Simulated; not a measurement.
Is this AlB₂N₃ stable against decomposition?

Method: DFT PBE, scalar-relativistic, plane waves, PAW. Settings: cutoff 420 eV, Γ-centred meshes spaced at most about 0.3 Å⁻¹, and about 0.25 Å⁻¹ or finer for metals (2π included), Gaussian smearing. No spin polarisation.

Formation energies are uncorrected and refer to the elements' standard structures at the same level (N₂ as a molecule).

These are static total energies at zero pressure. No dispersion correction is applied, so the spacing and binding between layers, chains or molecules are poorly described (AlB2N3 P-6m2, BN P6_3/mmc).

The competitors are the elements and 6 reference phases of this chemical system (from databases or known types, among them AlBN2, AlN, B13N2, BN), relaxed at the same level; other known phases may be missing.

The candidate was reached from: B/Al ordered on a cell of BN.

```cif
data_structure
_symmetry_space_group_name_H-M 'P-6m2'
_symmetry_Int_Tables_number 187
_cell_length_a 2.7122
_cell_length_b 2.7122
_cell_length_c 26.9444
_cell_angle_alpha 90.000
_cell_angle_beta 90.000
_cell_angle_gamma 120.000
_cell_volume 171.65
loop_
_atom_site_label
_atom_site_type_symbol
_atom_site_symmetry_multiplicity
_atom_site_Wyckoff_symbol
_atom_site_fract_x
_atom_site_fract_y
_atom_site_fract_z
_atom_site_occupancy
Al1 Al 2 i 0.66667 0.33333 0.83891 1
B1 B 1 f 0.66667 0.33333 0.50000 1
B2 B 2 h 0.33333 0.66667 0.66619 1
B3 B 1 c 0.33333 0.66667 0.00000 1
N1 N 2 g 0.00000 0.00000 0.81923 1
N2 N 1 b 0.00000 0.00000 0.50000 1
N3 N 2 g 0.00000 0.00000 0.66611 1
N4 N 1 a 0.00000 0.00000 0.00000 1
```

The lowest competing mixture at this composition:

```csv
phase,space group,source,share of atoms,ΔE_f (eV/atom)
AlN,P6_3mc (No. 186),COD,0.3333,-1.368
BN,P6_3/mmc (No. 194),Materials Project,0.6667,-1.252
```

Task: What are the hull's energy here, the candidate's formation energy and its margin?

Result: The hull lies at -1.291 eV/atom, the weighted sum of the last column. The candidate has -0.477 eV/atom, which is 0.81 eV/atom above it. The candidate matches no cell in the subsets of the Crystallography Open Database and the Materials Project at hand. A phase this far over the hull is unlikely to be made.
